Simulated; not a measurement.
RaSe, relaxed from a wurtzite start to space group P6_3/mmc (read at 0.02 Å)

Method: PBE, scalar-relativistic; no spin polarisation; PAW, 600 eV, 6×6×4 k-mesh, Gaussian smearing of 0.05 eV. The datasets are the program's generated set soft_2.

```
CELL_PARAMETERS angstrom
5.76190 0.00000 0.00000
-2.88095 4.98995 0.00000
0.00000 0.00000 6.79876
ATOMIC_POSITIONS crystal
Ra 0.66667 0.33333 0.06264
Ra 0.33333 0.66667 0.56264
Se 0.66667 0.33333 0.56256
Se 0.33333 0.66667 0.06256
```

This is a trial structure: the heavier alkaline earths' oxides and chalcogenides take the rock-salt structure.

Cell and atoms are those of this level's equilibrium.

The cell has space group P6_3/mmc (read at 0.01 Å). In it the stress is -0.02, -0.02, 0.05, 0.00, 0.00, 0.00 GPa and the largest force component 0.001 eV/Å. Each change below starts from this cell, without further relaxation. Stress is in GPa, positive in compression, in the order xx, yy, zz, yz, xz, xy; energies are counted from the cell above.

**Question.** One atom was moved along a Cartesian axis, and these forces appeared. Which atom, and about how far?
```
atom  Fx (eV/Å)     Fy      Fz
 Ra1      0.000  0.000   0.043
 Ra2      0.000  0.000   0.183
 Se3      0.000  0.000   0.064
 Se4      0.000  0.000  -0.291
```

**Answer.** Atom 4 (Se) is moved by 0.12 Å along z; the energy changes by 17.1 meV per cell.

**Question.** What happens when atom 1 (Ra) is moved by 0.12 Å along y?

**Answer.** The energy changes by 20.0 meV per cell, and the force on it along the shift is -0.322 eV/Å (−F/u = 2.69 eV/Å²). Stress: 0.43, -0.33, 0.04, 0.00, 0.00, 0.00.
```tsv
atom	Fx (eV/Å)	Fy	Fz
Ra1	0.000	-0.322	-0.001
Ra2	0.000	0.046	-0.001
Se3	0.000	0.028	0.001
Se4	0.000	0.248	0.001
```
In a harmonic crystal the energy would rise by −½F·u = ½ × 2.69 × 0.12² eV = 19.3 meV, close to the run's value; the rest is anharmonic or numerical.

**Question.** What stress follows from an engineering strain of -2 % in xx, atoms carried along?

**Answer.** 0.89, 0.41, 0.26, 0.00, 0.00, 0.00 GPa; the energy changes by 10.2 meV per cell. The gap on the mesh goes from 2.06 eV to 2.11 eV.
| atom | Fx (eV/Å) | Fy | Fz |
| --- | --- | --- | --- |
| Ra1 | 0.000 | -0.091 | -0.001 |
| Ra2 | 0.000 | 0.091 | -0.001 |
| Se3 | 0.000 | -0.079 | 0.001 |
| Se4 | 0.000 | 0.079 | 0.001 |
The change of the stress over the strain gives a clamped-atom stiffness of about 45 GPa for this component, a secant value that lies under the elastic constant in tension and over it in compression, by several per cent for each per cent of strain.
In a harmonic crystal the energy would rise by V(½Cε² − σ₀ε), with σ₀ the stress of the unstrained cell, = 10.5 meV, which matches.

**Question.** A single strain component, atoms carried along, gave the stress -0.23, -0.23, -1.13, 0.00, 0.00, 0.00. Which component, and about how large?

**Answer.** An engineering strain of 2 % in zz; the energy changes by 13.9 meV per cell.

**Question.** All atoms and the cell are disturbed at random:
```
CELL_PARAMETERS angstrom
5.72718 0.00517 0.01461
-2.85911 4.96428 -0.03555
0.01724 -0.03848 6.75842
ATOMIC_POSITIONS crystal
Ra 0.65990 0.32746 0.05456
Ra 0.34106 0.66687 0.56607
Se 0.66651 0.33984 0.56370
Se 0.33254 0.66582 0.06607
```
Give the energy change, the stress and the forces.

**Answer.** 23.8 meV per cell; stress 0.44, 0.39, 0.63, 0.12, -0.05, -0.32 GPa. The gap on the mesh goes from 2.06 eV to 2.08 eV.
```tsv
atom	Fx (eV/Å)	Fy	Fz
Ra1	0.084	0.081	0.223
Ra2	-0.216	0.079	-0.101
Se3	0.178	-0.107	-0.089
Se4	-0.046	-0.053	-0.033
```

**Question.** All atoms and the cell are disturbed at random:
```
CELL_PARAMETERS angstrom
5.76968 -0.02148 -0.02024
-2.90344 4.96046 -0.02493
-0.02388 -0.04775 6.77547
ATOMIC_POSITIONS crystal
Ra 0.66626 0.33146 0.05523
Ra 0.33601 0.66043 0.55825
Se 0.67165 0.34293 0.56783
Se 0.32607 0.66518 0.06909
```
Give the energy change, the stress and the forces.

**Answer.** 26.1 meV per cell; stress 0.38, 0.11, 0.50, 0.13, 0.09, 0.09 GPa. The gap on the mesh goes from 2.06 eV to 2.08 eV.
```tsv
atom	Fx (eV/Å)	Fy	Fz
Ra1	-0.116	0.039	0.193
Ra2	-0.087	0.153	0.115
Se3	0.059	-0.160	-0.154
Se4	0.144	-0.032	-0.154
```

Semilocal functionals underestimate band gaps, commonly by a third or more. Scalar-relativistic only: spin–orbit splittings of the heavy atoms' levels are missing.

Timing: 7 timed runs behind this (PBE single point; inputs of 4 atoms) needed 15 s to 2.5 min of wall time each (median 46 s), on 2 threads of Arm Neoverse V2 (where recorded). Launch command of the longest: `dft run input.yaml --threads 2 --pin off --max-ram 3072MiB --backend cpu --events-out ev --progress --plain --runs-dir out`. Some hosts were shared, so the times are rough. The program was a development build.
